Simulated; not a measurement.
**Question.** Each is relaxed and computed with PBEsol in a plane-wave PAW code. Which is the only metal?
A) TaSi2, P6_422 (Ta on 3c, Si on 6i)
B) SiCO4, I-4 (Si on 2a, C on 2c, O on 8g)
C) SiGeC2, P-4m2 (Si on 1a, C on 2g, Ge on 1c)
D) Ta2O5, Pmmm (Pearson symbol oP7)

**Answer.** A, TaSi2, P6_422 (Ta on 3c, Si on 6i). TaSi2: metal; Ta2O5: gap 0.32 eV (indirect); SiCO4: gap 6.96 eV (indirect); SiGeC2: gap 1.38 eV (indirect). Typed or built starts, not in the databases checked: SiCO4, I-4 (Si on 2a, C on 2c, O on 8g); SiGeC2, P-4m2 (Si on 1a, C on 2g, Ge on 1c). Standing as an ambient phase not checked: TaSi2, P6_422 (Ta on 3c, Si on 6i); Ta2O5, Pmmm (Pearson symbol oP7). Unstable at this level: Ta2O5, Pmmm (Pearson symbol oP7). All cells were relaxed under the symmetry of their starts (and spin orders); stability against distortions was not tested throughout. Rows with no word on spin ran without spin polarisation. Spin–orbit coupling is left out wherever it is not named.

Potentials: the earlier of the program's two PAW sets. The files were generated under PBE; for other functionals the program regenerates the frozen cores, and for LDA and PBEsol the local potential too.
